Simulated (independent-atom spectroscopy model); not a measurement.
X-ray reflectivity of TiO₂ / SiO₂ / Nb₂O₅ / GaN

Model calculation of the specular X-ray reflectivity by Parratt recursion with Névot-Croce roughness and Henke factors; no beam divergence or background; θ is the grazing angle of incidence, not 2θ. Photon energy 10000 eV; layers from the top.

```csv
layer,density (g/cm³),thickness (nm),roughness of its top (nm)
TiO₂,4.02,5.15,0.98
SiO₂,2,9.18,0.25
Nb₂O₅,4.33,30.2,0.5
GaN,6.15,substrate,0.94
```

```
θ (°)  log₁₀ R
 0.07    -0.01
 0.09    -0.01
 0.11    -0.02
 0.13    -0.02
 0.15    -0.03
 0.17    -0.04
 0.19    -0.07
 0.21    -0.17
 0.23    -0.32
 0.25    -1.49
 0.27    -0.38
 0.29    -1.12
 0.31    -0.87
 0.33    -0.99
 0.35    -1.54
 0.37    -1.68
 0.39    -1.71
 0.41    -2.32
 0.43    -2.47
 0.45    -2.08
 0.47    -2.21
 0.49    -2.39
 0.51    -2.19
 0.53    -2.14
 0.55    -2.36
 0.57    -2.69
 0.59    -2.76
 0.61    -2.81
 0.63    -3.14
 0.65    -3.88
 0.67    -5.29
 0.69    -5.16
 0.71    -4.08
 0.73    -3.67
 0.75    -3.68
 0.77    -4.06
 0.79    -4.59
 0.81    -4.44
 0.83    -4.70
 0.85    -5.57
```

The reflectivity stays below one half from 0.23° on. Away from its ends the grid shows 6 minima deeper than 0.02 in log₁₀ R, and log₁₀ R is -5.6 at 0.85°. Above the critical angle this step would barely resolve the fastest fringes.
